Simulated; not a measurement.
Simulated powder pattern, Cu Kα, λ = 1.54184 Å (kinematic, ideal powder, no thermal factors, no anomalous dispersion; the 30 strongest lines at most, above 1 %, up to 2θ = 90°):

```json
[
 {"2θ (°)": "28.31", "d (Å)": "3.152", "I/Imax (%)": "1.4"},
 {"2θ (°)": "32.81", "d (Å)": "2.730", "I/Imax (%)": "100"},
 {"2θ (°)": "47.08", "d (Å)": "1.930", "I/Imax (%)": "71"},
 {"2θ (°)": "58.57", "d (Å)": "1.576", "I/Imax (%)": "24"},
 {"2θ (°)": "68.78", "d (Å)": "1.365", "I/Imax (%)": "11"},
 {"2θ (°)": "78.31", "d (Å)": "1.221", "I/Imax (%)": "30"},
 {"2θ (°)": "87.53", "d (Å)": "1.114", "I/Imax (%)": "23"}
]
```

The pattern belongs to a structure relaxed with the unnamed program at the PBE level (PAW).

Task: Pick the material that matches.
(A) NbAs, CsCl type
(B) MgO, rock salt
(C) NbAg, rock salt
(D) SiC, rock salt

Result: C, NbAg, rock salt

Task: Give the lattice parameters.

Result: a = 5.460 Å.

Space group Fm-3m (rock salt). The start of the workflow was typed in or built on a structure type; neither database checked (COD, Materials Project) lists it. Whether it is the stable phase at ambient conditions was not checked. Symmetry was held in the PBE relaxation; whether a distortion lowers the energy is not shown. No spin polarisation was allowed. The volume moved by 16 % from the start of the relaxation. Its formation energy is positive at this level, so the cell may be metastable or incomplete.

Potentials: the earlier of the program's two PAW sets.
